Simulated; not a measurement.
⁸⁷Sr NMR of the central transition in Sr4GeN4

Cell: a computed structure from the Materials Project (it need not be an observed phase) whose atoms were relaxed with PBE, the cell held.

```cif
data_Sr4GeN4
_symmetry_space_group_name_H-M 'P-1'
_symmetry_Int_Tables_number 2
_cell_length_a 6.7666
_cell_length_b 6.8868
_cell_length_c 8.5764
_cell_angle_alpha 82.302
_cell_angle_beta 74.156
_cell_angle_gamma 60.708
loop_
_atom_site_label
_atom_site_type_symbol
_atom_site_symmetry_multiplicity
_atom_site_Wyckoff_symbol
_atom_site_fract_x
_atom_site_fract_y
_atom_site_fract_z
Sr1 Sr 2 i 0.3829 0.2052 0.8670
Sr3 Sr 2 i 0.7631 0.2738 0.0561
Sr5 Sr 2 i 0.4639 0.2733 0.4435
Sr7 Sr 2 i 0.0877 0.7934 0.3673
Ge Ge 2 i 0.1243 0.2519 0.2500
N11 N 2 i 0.2769 0.0396 0.4086
N13 N 2 i 0.1825 0.0398 0.0919
N15 N 2 i 0.2889 0.4199 0.1600
N17 N 2 i 0.2073 0.5773 0.6603
```

One atom of each set is listed.

All values are calculated (DFT, PBE, plane waves and PAW, scalar-relativistic, 420 eV cutoff, Γ-centred 5×5×4 k-points, Fermi–Dirac smearing 0.02 eV), not measured.

⁸⁷Sr has I = 9/2 and Q = 305.0 mb (Pyykkö 2018); at 28.2 T its Larmor frequency is ν₀ = 52.2 MHz. Only the quadrupole interaction is simulated: positions count from each site's isotropic chemical shift, and shift anisotropy, dipolar and J coupling are left out.

Q: Simulate the second-order pattern (static powder, Gaussian broadening 60 kHz) of site Sr1 (5 N at 2.52–2.85 Å).

A: The calculation gives C_Q = 72.4 MHz and η = 0.67, so ν_Q = 3.02 MHz and the centre of gravity lies at -3074 ppm (-160 kHz).

(offset (kHz), height): (-849.6, 0), (-807.2, 5), (-764.8, 25), (-722.4, 37), (-680.1, 39), (-637.7, 41), (-595.3, 42), (-552.9, 44), (-510.6, 46), (-468.2, 49), (-425.8, 51), (-383.4, 55), (-341.1, 58), (-298.7, 63), (-256.3, 70), (-213.9, 81), (-171.6, 99), (-129.2, 100), (-86.8, 88), (-44.4, 83), (-2.1, 82), (40.3, 82), (82.7, 87), (125.1, 100), (167.4, 71), (209.8, 46), (252.2, 40), (294.6, 37), (336.9, 34), (379.3, 22), (421.7, 5), (464.1, 0)

Without spin–orbit coupling (the program notes it for Sr) the gradients can shift by some per cent, and by up to a factor of two, as the program warns.

Timing: the run behind this (18 atoms in its input) took 5.2 min of wall time on 2 threads of Arm Neoverse N1, with a peak memory of 1.6 GiB. Launch command: `dft run input.yaml --threads 2 --pin off --max-ram 5120MiB --backend cpu --events-out ev --progress --plain --runs-dir out`. The host was shared with other jobs. The program was a development build.
